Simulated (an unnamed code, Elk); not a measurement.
# Code against code: CdPt (P4/mmm)

```
CELL_PARAMETERS angstrom
2.98546 0.00000 0.00000
0.00000 2.98546 0.00000
0.00000 0.00000 3.84605
ATOMIC_POSITIONS crystal
Cd 0.00000 0.00000 0.00000
Pt 0.50000 0.50000 0.50000
```

Cell and positions are as listed in the database, not relaxed. Both programs use PBEsol, scalar-relativistic bands, a 10×10×8 mesh for the density and a 16×16×12 mesh for the levels. Elk 11.2.3 with local patches: APW+lo, RKmax 7.5, extra and conduction local orbitals on the fine mesh. The unnamed code: LAPW with a basis error target of 1 meV/atom.

Question: How do the interband spectra along x compare, as means of ε₂ over windows of 3 eV (independent particles; Gaussian lines of σ = 0.15 eV in the unnamed code, Lorentzian lines of half width 0.11 eV in Elk)?

Answer: 

| window (eV) | Elk | unnamed code | unnamed code/Elk |
| --- | --- | --- | --- |
| 3 to 6 | 7.78 | 7.87 | 1.01 |
| 6 to 9 | 4.00 | 3.97 | 0.99 |
| 9 to 12 | 2.59 | 2.57 | 0.99 |
| 12 to 15 | 2.10 | 2.09 | 1.00 |
| 15 to 18 | 1.91 | 1.92 | 1.01 |
| 18 to 21 | 1.47 | 1.48 | 1.00 |
| 21 to 24 | 1.20 | 1.20 | 1.00 |

Lorentzian tails move some weight between windows, most of all next to a gap or a strong peak.

Question: And the Drude plasma energy along x?

Answer: Elk's sum at the mesh points (smearing 0.11 eV) gives 6.23 eV, the unnamed code's at the mesh points (smearing 0.054 eV) 5.74 eV, and a sum over the unnamed code's slopes with each state quadratic over its cell 6.44 eV. Sums at mesh points hang on mesh and smearing, so their spread is mostly sampling and not basis.

Limits of these numbers: no spin-orbit coupling on heavy atoms; filled d bands lie too high at this level, so their transitions start too early; these sums move with the mesh, by several per cent and more for small sheets.

Wall times with 2 atoms in the input: PBEsol band structure in the unnamed code, 2.9 min on one thread of Intel Xeon 6975P-C (Granite Rapids). The times give a sense of scale. The hosts were shared, so the times are rough. The unnamed code was a development build.
